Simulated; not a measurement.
Here is the system:

LiCl:
```
CELL_PARAMETERS angstrom
      0.00000     2.53208     2.53208
      2.53208     0.00000     2.53208
      2.53208     2.53208     0.00000
ATOMIC_POSITIONS crystal
  Li 0.00000 0.00000 0.00000
  Cl 0.50000 0.50000 0.50000
```

This is the PBEsol-relaxed structure.

**Question.** All from plane-wave PAW PBEsol, unless another level is named. Predict the Born charges (a third of the trace).

**Answer.** Li +1.17, Cl -1.17 e.

**Question.** Next, the electronic dielectric constant ε∞ (DFPT)?

**Answer.** 3.07.

Space group Fm-3m (rock salt). The cell was relaxed with PBEsol under the symmetry of its start.

Potentials: the later of the program's two PAW sets.
